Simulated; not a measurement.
W₂N in space group P4/mmm (No. 123; W on 1a, W on 1d, N on 1c) at seven volumes, the unnamed program at the PBEsol level (PAW), shape and atoms relaxed at each. One row is withheld.

```tsv
V (Å³/atom)	P (GPa)
11.013	42.67
11.376	26.07
11.739	11.97
12.102	0.00
12.465	-10.16
12.828	-18.78
13.191	?
```

### Question
Fit the shown pressures and predict the withheld one.

### Answer
P = (3/2)B₀(x^(7/2) − x^(5/2))[1 + (3/4)(B′ − 4)(x − 1)] with x = (V₀/V)^(2/3). Least squares on the six rows gives V₀ = 12.102 Å³/atom, B₀ = 367 GPa, B′ = 4.43. At V = 13.191, x = 0.9442 and P = -26.14 GPa. The run itself gave -26.09 GPa.

A made-up cell: these elements were put on the sites of a structure type; neither database checked (COD, Materials Project) lists it. Its standing as an ambient phase is unchecked. Symmetry was held in the PBEsol relaxation; of distortions, only those at the zone centre were tested. No spin polarisation was allowed. Scalar-relativistic: spin–orbit coupling is off unless named, which matters more the heavier the elements.

Potentials: the earlier of the program's two PAW sets. The files were generated under PBE; for other functionals the program regenerates the frozen cores, and for LDA and PBEsol the local potential too.
